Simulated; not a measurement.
Starting cell, Mg$_{2}$Si (antifluorite type, space group Fm-3m):

```yaml
crystal:
  lattice:
    - [0.00000, 3.16274, 3.16274]
    - [3.16274, 0.00000, 3.16274]
    - [3.16274, 3.16274, 0.00000]
  atoms:
    - { symbol: Si, position: [0.00000, 0.00000, 0.00000] }
    - { symbol: Mg, position: [0.25000, 0.25000, 0.25000] }
    - { symbol: Mg, position: [0.75000, 0.75000, 0.75000] }
```

In this cell atom 2 (Mg, nearest neighbour Si at 2.739 Å; its periodic images, 4.5 Å or more away, move with it) is moved by u·(1.000, 0.000, 0.000) + v·(0.000, 0.000, 1.000); the rest is frozen.

Calculation: PBEsol (plane waves to 420 eV, PAW, scalar-relativistic). k mesh 10×10×10 (Γ-centred), Fermi-Dirac smearing 0.05 eV. As the smearing reaches across the gap at some points, energies and forces of such displacements shift with the k mesh and the smearing. Fu and Fv are the components of the force on the atom. Mg2Si was relaxed with its symmetry unable to fall. The PAW data are the program's earlier set.

```json
[
 {"Fu (eV/Å)": "v = -0.410", "u = -0.410": "2.09", "u = -0.205": "…", "u = 0.000": "0.00", "u = 0.205": "…", "u = 0.410": "-2.09"},
 {"Fu (eV/Å)": "v = -0.205", "u = -0.410": "…", "u = -0.205": "0.92", "u = 0.000": "0.00", "u = 0.205": "-0.92", "u = 0.410": "…"},
 {"Fu (eV/Å)": "v = 0.000", "u = -0.410": "1.86", "u = -0.205": "…", "u = 0.000": "0.00", "u = 0.205": "…", "u = 0.410": "-1.86"},
 {"Fu (eV/Å)": "v = 0.205", "u = -0.410": "…", "u = -0.205": "0.92", "u = 0.000": "0.00", "u = 0.205": "-0.92", "u = 0.410": "…"},
 {"Fu (eV/Å)": "v = 0.410", "u = -0.410": "2.09", "u = -0.205": "…", "u = 0.000": "0.00", "u = 0.205": "…", "u = 0.410": "-2.09"}
]
```

### Question
What belongs in the gaps?

### Answer

- v = -0.410, u = -0.205: 1.01
- v = -0.410, u = 0.205: -1.01
- v = -0.205, u = -0.410: 1.92
- v = -0.205, u = 0.410: -1.92
- v = 0.000, u = -0.205: 0.89
- v = 0.000, u = 0.205: -0.89
- v = 0.205, u = -0.410: 1.92
- v = 0.205, u = 0.410: -1.92
- v = 0.410, u = -0.205: 1.01
- v = 0.410, u = 0.205: -1.01

(A displaced cell: forces are minus the slopes of the energy, force constants its curvatures, and phonons follow from these.)
